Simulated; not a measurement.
NbN:
```cif
data_NNb
_chemical_formula_sum 'Nb1 N1'
_space_group_name_H-M_alt 'P-6m2'
_space_group_IT_number 187
_space_group_name_Hall 'P -6 2'
_cell_length_a 2.93400
_cell_length_b 2.93400
_cell_length_c 2.85957
_cell_angle_alpha 90.000
_cell_angle_beta 90.000
_cell_angle_gamma 120.000
loop_
_atom_site_label
_atom_site_type_symbol
_atom_site_symmetry_multiplicity
_atom_site_Wyckoff_symbol
_atom_site_fract_x
_atom_site_fract_y
_atom_site_fract_z
_atom_site_occupancy
Nb1 Nb 1 a 0.00000 0.00000 0.00000 1
N1 N 1 f 0.66667 0.33333 0.50000 1
```

Relaxed at zero pressure with HSE06 in a plane-wave PAW code.

The volume is raised by 3 % and shape and atoms relax at that volume. What pressure results, and how do the axes share the change?

-9.8 GPa; a 1.1 %, b 1.1 %, c 0.9 %; the energy rises by 10 meV/atom.

The new structure:


Space group P-6m2 (No. 187); a = 2.965 Å, b = 2.965 Å, c = 2.884 Å, α = 90.00°, β = 90.00°, γ = 120.00°

| atom | site | symmetry | x | y | z |
|---|---|---|---|---|---|
| Nb | 1a | -6m2 | 0.0000 | 0.0000 | 0.0000 |
| N | 1f | -6m2 | 0.6667 | 0.3333 | 0.5000 |

The phase is kept; no other phase was compared at this pressure.

The cell is a constructed one: a structure type filled with these elements; the Crystallography Open Database files this formula in space group No. 187, but the cells were not matched. It is not the well-known rock-salt phase (space group No. 225), which forms at high temperature and can be kept metastably at ambient conditions. The HSE06 relaxation kept the symmetry of its start; whether a distortion lowers the energy is not shown. No spin polarisation was allowed. The hybrid run found no gap, on a 9×9×8 k-mesh.

Potentials: the later of the program's two PAW sets.
